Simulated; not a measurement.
C in its lowest state found on the top face of a (001) slab of Ti2O (P-3m1 (No. 164)), 6 planes, outer planes Ti (top) and Ti (bottom); 1 a cell of 7.69 Å², its atoms last:

```yaml
crystal:
  lattice:
    - [2.97897, 0.00000, 0.00000]
    - [-1.48949, 2.57986, 0.00000]
    - [0.00000, 0.00000, 26.36336]
  atoms:
    - { symbol: Ti, position: [0.33333, 0.66667, 0.32242] }
    - { symbol: O, position: [0.00000, 0.00000, 0.37093] }
    - { symbol: Ti, position: [0.66667, 0.33333, 0.41945] }
    - { symbol: Ti, position: [0.33376, 0.66624, 0.50633] }
    - { symbol: O, position: [0.00048, 0.99952, 0.54695] }
    - { symbol: Ti, position: [0.00161, 0.99839, 0.62538] }
    - { symbol: C, position: [0.66843, 0.33157, 0.65505] }
```

Method: DFT PBE, scalar-relativistic, plane waves, PAW. Settings: cutoff 420 eV, Γ-centred mesh 12×12×1 on the computed 7-atom cell, Gaussian smearing of 0.10 eV; no spin polarisation. A dipole correction removes the field between periodic images along c.

The clean top face has a work function of 4.72 eV. Adsorption changes the slab's dipole along +c by Δp = -0.0859 e·Å a cell (-0.41 D an adsorbate).

**Question.** What change of work function does the Helmholtz equation give?

**Answer.** A sheet of dipoles makes a step in an electron's potential energy of −e·Δp/(ε0·A), and e/ε0 = 180.95 eV·Å for Δp in e·Å: −180.95 × (-0.0859)/7.69 = +2.02 eV. This is the change of φ(top) − φ(bottom). If the bottom face is unmoved, φ(top) becomes 6.74 eV.

**Question.** How does that compare with the calculation?

**Answer.** φ(top) changes by +2.08 eV and φ(bottom) by +0.06 eV, so their difference changes by +2.02 eV. The slab is thin enough for the adsorbate to shift the Fermi level against the bottom face too.

**Question.** What does the sign say about the electrons?

**Answer.** The change of dipole points into the surface (negative end outward), so the work function rises. Electrons gather on the vacuum side. Δp also holds the adsorbate's own dipole and the moves of the surface atoms, so it isn't a charge transfer alone.

Spin polarisation was left out, and a magnetic state may lie lower.

Wall time of the runs, where recorded: PBE cell relaxation (3 atoms), 66 s on one thread; PBE relaxation (4 runs, 6 to 7 atoms), 31 s to 5.3 min each on 2 threads; PBE single point, 2.5 min on 4 threads. They ran on various AMD EPYC and Intel Xeon processors (where recorded). Launch command of the longest: `dft run input.yaml --threads 2 --pin off --max-ram 5120MiB --backend cpu --events-out ev --progress --plain --runs-dir out`. Each time covers all that its run computed. Some hosts were shared, and the program was a development build.
